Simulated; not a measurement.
# CaMg₂H₂₄Cl₆O₁₂ — quadrupolar parameters

The cell is a computed structure from the Materials Project (it need not be an observed phase).

```cif
data_CaMg2H24Cl6O12
_symmetry_space_group_name_H-M 'R-3:H'
_symmetry_Int_Tables_number 148
_cell_length_a 10.2531
_cell_length_b 10.2531
_cell_length_c 17.7717
_cell_angle_alpha 90.000
_cell_angle_beta 90.000
_cell_angle_gamma 120.000
loop_
_atom_site_label
_atom_site_type_symbol
_atom_site_symmetry_multiplicity
_atom_site_Wyckoff_symbol
_atom_site_fract_x
_atom_site_fract_y
_atom_site_fract_z
Ca Ca 3 a 0.0000 0.0000 0.0000
Mg Mg 6 c 0.0000 0.0000 0.6773
H4 H 18 f 0.0402 0.1853 0.7960
H10 H 18 f 0.1795 0.2762 0.7416
H16 H 18 f 0.0114 0.7917 0.5825
H22 H 18 f 0.8433 0.7631 0.5818
Cl Cl 18 f 0.2648 0.8477 0.5721
O34 O 18 f 0.0756 0.1900 0.7439
O40 O 18 f 0.9395 0.8126 0.6085
```

One atom of each set is listed; the run and its k-mesh use a cell of 45 atoms with edges of 8.37, 8.37, 8.37 Å.

All values are calculated (DFT, r2SCAN, plane waves and PAW, scalar-relativistic, 500 eV cutoff, Γ-centred 3×3×3 k-points, Fermi–Dirac smearing 0.02 eV), not measured.

V_zz is the principal component of the electric field gradient with the largest magnitude, η = (V_xx − V_yy)/V_zz and C_Q = eQV_zz/h.

⁴³Ca: I = 7/2, Q = -40.80 mb; Mg-25: I = 5/2, Q = 199.4 mb; ²H: I = 1, Q = 2.858 mb; 35Cl: I = 3/2, Q = -81.12 mb; ¹⁷O: I = 5/2, Q = -25.58 mb. Quadrupole moments are those of Pyykkö's year-2017 table.

**Question.** Give the quadrupolar parameters of the distinct sites.

**Answer.** 

| site | atoms | first shell | V_zz (10²¹ V/m²) | η | C_Q (MHz) |
| --- | --- | --- | --- | --- | --- |
| Ca | 1 | 6 Cl at 2.84 Å | -0.25 | 0.00 | 0.244 |
| Mg | 2 | 6 O at 2.07–2.09 Å | -0.33 | 0.00 | -1.57 |
| H4 | 6 | 1 O at 0.99 Å; also 1 Cl at 2.23 Å | 3.38 | 0.14 | 0.234 |
| H10 | 6 | 1 O at 0.99 Å; also 1 Cl at 2.24 Å | 3.38 | 0.14 | 0.234 |
| H16 | 6 | 1 O at 0.98 Å | 3.66 | 0.14 | 0.253 |
| H22 | 6 | 1 O at 0.98 Å | 3.83 | 0.13 | 0.264 |
| Cl | 6 | 1 Ca at 2.84 Å; also 4 H at 2.23–2.54 Å | -1.95 | 0.89 | 3.83 |
| O34 | 6 | 2 H at 0.99 Å, 1 Mg at 2.07 Å | -15.16 | 0.72 | 9.38 |
| O40 | 6 | 2 H at 0.98 Å, 1 Mg at 2.09 Å | -16.50 | 0.71 | 10.2 |

An axis of threefold or higher order runs through Ca and Mg, so V_zz lies along it and η is zero. At H4, H10, H16 and H22 V_zz points along its bond to O (within 2°) in each case. 

The largest force is 0.6 eV/Å, so the atoms aren't at the calculated equilibrium and relaxing them would move these values. The lattice is static: at room temperature water may turn and average the couplings of its hydrogen.

The run took 96 s of wall time (97 s of CPU time) and 2 GiB at its peak, on 1 thread of Arm Neoverse V2 (aarch64; 8 cores open to the job, memory cap 2.5 GiB, no GPU), a shared host with a load of 0.7 a core.
